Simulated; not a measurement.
NbC (anti-NiAs type, C on the Ni sites and Nb on the As sites, P6_3/mmc) at seven volumes, LDA in a plane-wave PAW code, shape and atoms relaxed at each. One row is withheld.

```csv
V (Å³/atom),P (GPa)
9.841,?
10.166,23.08
10.490,10.65
10.815,0.00
11.139,-9.12
11.464,-16.94
11.788,-23.62
```

Problem. Fit the shown pressures and predict the withheld one.

Solution. Third-order Birch–Murnaghan: P = (3/2)B₀(x^(7/2) − x^(5/2))[1 + (3/4)(B′ − 4)(x − 1)] with x = (V₀/V)^(2/3). Least squares on the six rows gives V₀ = 10.815 Å³/atom, B₀ = 328.0 GPa, B′ = 4.17. At V = 9.841, x = 1.0649 and P = 37.70 GPa. The run itself gave 37.59 GPa.

The workflow started from a Materials Project entry (that database holds measured and hypothetical structures alike); the Crystallography Open Database copy checked does not list it. It is not the phase usual at ambient conditions (space group No. 225). The cell was relaxed with LDA under the symmetry of its start; whether a distortion lowers the energy is not shown. No spin polarisation was allowed.

Potentials: the later of the program's two PAW sets.
